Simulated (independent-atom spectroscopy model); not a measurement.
**Photon attenuation of CsLiMoO₄**

Material: CsLiMoO₄, density 3.369 g/cm³ (from a DFT-relaxed cell). Mixture-rule values, computed from tabulated elemental coefficients (Elam et al. 2002): photoabsorption, coherent and incoherent scattering.

| hν (keV) | μ/ρ (cm²/g) | half-value layer (mm) | photo (%) | coherent (%) | incoherent (%) |
| --- | --- | --- | --- | --- | --- |
| 8.048 | 192.0 | 0.0107 | 98.7 | 1.3 | 0.0 |
| 9.86 | 112.3 | 0.0183 | 98.1 | 1.9 | 0.1 |
| 18.4 | 21.11 | 0.0975 | 94.6 | 5.0 | 0.5 |
| 50 | 8.241 | 0.250 | 95.5 | 3.0 | 1.5 |
| 80 | 2.368 | 0.869 | 90.1 | 4.7 | 5.2 |
| 150 | 0.5029 | 4.09 | 70.5 | 7.3 | 22.2 |
| 300 | 0.1517 | 13.6 | 32.8 | 6.7 | 60.5 |
| 511 | 0.09114 | 22.6 | 13.4 | 4.0 | 82.6 |
| 725 | 0.07199 | 28.6 | 7.4 | 2.5 | 90.1 |
